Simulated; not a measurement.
Hf$_{2}$CO$_{2}$:
```yaml
crystal:
  lattice:
    - [3.27444, 0.00000, 0.00000]
    - [-1.63722, 2.83575, 0.00000]
    - [0.00000, 0.00000, 36.00000]
  atoms:
    - { symbol: O, position: [0.33333, 0.66667, 0.43574] }
    - { symbol: Hf, position: [0.66667, 0.33333, 0.46169] }
    - { symbol: C, position: [0.00000, 0.00000, 0.50000] }
    - { symbol: Hf, position: [0.33333, 0.66667, 0.53831] }
    - { symbol: O, position: [0.66667, 0.33333, 0.56426] }
```
Free-standing layer in the xy plane with vacuum along z and no interaction between images.

Relaxed with PBE. Special points in fractions of this cell's reciprocal vectors: Γ (0.000, 0.000, 0.000); M (0.500, 0.000, 0.000); K (0.333, 0.333, 0.000).

### Question
List the band energies nearest the valence-band maximum at these points for PBE with spin–orbit coupling (plane waves, PAW).

### Answer
In eV from the valence-band maximum; about four levels below and three above (degenerate sets whole), none deeper than 8.9 eV; points with the same levels are listed once.

| k | below | above |
|---|---|---|
| Γ | -0.08 -0.08 0.00 0.00 | 2.15 2.15 2.20 2.20 |
| M | -1.54 -1.54 -1.14 -1.14 | 0.95 0.95 3.47 3.47 |
| K | -2.47 -2.47 -2.33 -2.33 | 2.53 2.53 3.50 3.50 3.51 3.51 |

Space group P-3m1 (M2XT2 MXene (fcc sites)-type). The layer was typed in or built on a layer type; whether it exists free-standing was not checked. The cell was relaxed with PBE under the symmetry of its start; whether a distortion lowers the energy is not shown. No spin polarisation was allowed.

Potentials: the earlier of the program's two PAW sets.
